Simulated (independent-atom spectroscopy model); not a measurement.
# CsTeF₅: X-ray fluorescence

Material: CsTeF₅, density 4.299 g/cm³ (from a DFT-relaxed cell). Calculated with the Sherman equation for a thick sample under monochromatic light: primary fluorescence only, ideal detector. Only a fixed set of main lines is modelled (Kα, Kβ; from Sc Lℓ, Lη, Lα, Lβ1-4,6,15, Lγ1-3; from Gd Mα and Mβ, which are rough), and Siegbahn partners within 80 eV are merged at their weighted mean. Lines under 1 keV or 0.3 % are left out.

Input settings:

```yaml
task: "xrf"
elements: ["Cs", "Te", "F"]
counts: [1, 1, 5]
density: 4.299   # g/cm^3
photon_energy: 17.479   # keV
incidence_angle: 60   # deg
take_off_angle: 40   # deg
```

Conditions: 17.479 keV photons, incidence 60°, take-off 40° from the surface.

```
energy (keV)  assignment  relative intensity  depth (μm)
       3.335       Te Lℓ                 1.3         3.0
       3.606       Te Lη                0.71         3.6
       3.768    Te Lα1,2                47.9         4.0
       3.795       Cs Lℓ                 2.9         4.1
       4.029      Te Lβ1                32.5         4.7
       4.101    Te Lβ3,4                23.7         4.9
       4.142       Cs Lη                 1.5         5.0
       4.173      Te Lβ6                0.48         5.1
       4.285    Cs Lα1,2               100.0         5.4
       4.302   Te Lβ2,15                 8.8         5.5
       4.572      Te Lγ1                 3.5         3.7
       4.620      Cs Lβ1                33.1         3.1
       4.690    Cs Lβ3,4                20.8         3.2
       4.781      Cs Lβ6                0.52         3.3
       4.829    Te Lγ2,3                 3.4         3.4
       4.935   Cs Lβ2,15                10.0         3.6
       5.281      Cs Lγ1                 4.6         2.8
       5.549    Cs Lγ2,3                 4.0         2.7
```

The depth is the 1/e sampling depth of each line in this geometry.

No peak is listed for F: its lines are not excited, lie outside the range or fall under the cut.
